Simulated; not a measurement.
## Calculated quadrupolar parameters for CsPbBr₃

The cell is a Materials Project structure (computed, not necessarily an observed phase).

```cif
data_CsPbBr3
_symmetry_space_group_name_H-M 'Pnma'
_symmetry_Int_Tables_number 62
_cell_length_a 9.8455
_cell_length_b 4.6091
_cell_length_c 16.9508
_cell_angle_alpha 90.000
_cell_angle_beta 90.000
_cell_angle_gamma 90.000
loop_
_atom_site_label
_atom_site_type_symbol
_atom_site_symmetry_multiplicity
_atom_site_Wyckoff_symbol
_atom_site_fract_x
_atom_site_fract_y
_atom_site_fract_z
Cs Cs 4 c 0.9124 0.2500 0.6716
Pb Pb 4 c 0.8365 0.7500 0.9380
Br9 Br 4 c 0.5282 0.2500 0.6128
Br10 Br 4 c 0.1986 0.7500 0.7111
Br11 Br 4 c 0.6642 0.2500 0.0006
```

One atom of each set is listed.

Method: Kohn–Sham DFT, r2SCAN, plane waves and PAW, scalar-relativistic, 500 eV cutoff, Γ-centred 3×6×2 k-points, Fermi–Dirac smearing 0.02 eV.

V_zz is the principal component of the electric field gradient with the largest magnitude, η = (V_xx − V_yy)/V_zz and C_Q = eQV_zz/h.

¹³³Cs: I = 7/2, Q = -3.430 mb; ⁷⁹Br: I = 3/2, Q = 308.7 mb. Nuclear quadrupole moments: year-2017 set (Pyykkö).

```json
{"site": "Cs", "atoms": "4", "first shell": "9 Br at 3.70–3.91 Å", "V_zz (10²¹ V/m²)": "3.59", "η": "0.87", "C_Q (MHz)": "-0.298"}
{"site": "Pb", "atoms": "4", "first shell": "6 Br at 2.87–3.25 Å", "V_zz (10²¹ V/m²)": "-11.02", "η": "0.80", "C_Q (MHz)": "–"}
{"site": "Br9", "atoms": "4", "first shell": "3 Pb at 3.10–3.25 Å", "V_zz (10²¹ V/m²)": "3.07", "η": "0.77", "C_Q (MHz)": "22.9"}
{"site": "Br10", "atoms": "4", "first shell": "1 Pb at 2.87 Å", "V_zz (10²¹ V/m²)": "14.91", "η": "0.34", "C_Q (MHz)": "111"}
{"site": "Br11", "atoms": "4", "first shell": "2 Pb at 3.05 Å, angle 98°", "V_zz (10²¹ V/m²)": "-11.87", "η": "0.60", "C_Q (MHz)": "-88.6"}
```

At Br10 V_zz points along its bond to Pb (within 1°). At Br11 V_zz stands upright on the plane of its two bonds (within 9°).

Pb has no stable isotope with a ground-state quadrupole moment in the table, so no C_Q is given.

Spin–orbit coupling is left out, which by the program's warning shifts gradients at and beside heavy atoms such as Pb by some per cent, and by up to a factor of two.

Hardware: 2 threads of Arm Neoverse V2 (aarch64; 8 cores open to the job, memory cap 5.0 GiB, no GPU), a shared host with a load of 0.5 a core. Wall time 2.3 min, CPU time 4.6 min, peak memory 3.4 GiB.
